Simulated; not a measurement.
BaHCl in space group P4/nmm (No. 129; Cl on 2c, Ba on 2c, H on 2a), PBE (plane waves, PAW). The conduction-band minimum lies at Z, with 1 equivalent valley. Second derivatives d²E/dk² of the lowest band at one valley (eV·Å²), along Cartesian directions:

```csv
direction,d²E/dk²
[100],15.36
[010],15.36
[001],9.092
[110],15.36
[101],12.23
[011],12.23
```

**Question.** Find the principal effective masses, the density-of-states mass and the conductivity mass.

**Answer.** Off-diagonal terms follow from H_xy = H[110] − (H_xx + H_yy)/2, and m*/mₑ = 7.620 eV·Å² over each eigenvalue: 0.50, 0.50, 0.84. One valley's DOS mass (m₁m₂m₃)^(1/3) = 0.59, conductivity mass 3/(Σ 1/mᵢ) = 0.57 mₑ.

**Question.** What effective density of states Nc follows at 300 K for parabolic valleys?

**Answer.** Nc = 2.509e19 × 1 × (0.59)^(3/2) ≈ 1.1e19 cm⁻³.

The workflow started from an entry of the Crystallography Open Database (COD). Whether it is the stable phase at ambient conditions was not checked. Symmetry was held in the PBE relaxation; whether a distortion lowers the energy is not shown. Scalar-relativistic: spin–orbit coupling is off unless named, which matters more the heavier the elements.

Potentials: the later of the program's two PAW sets.

Edges and masses are those of Kohn–Sham bands, whose gap is no quasiparticle gap.
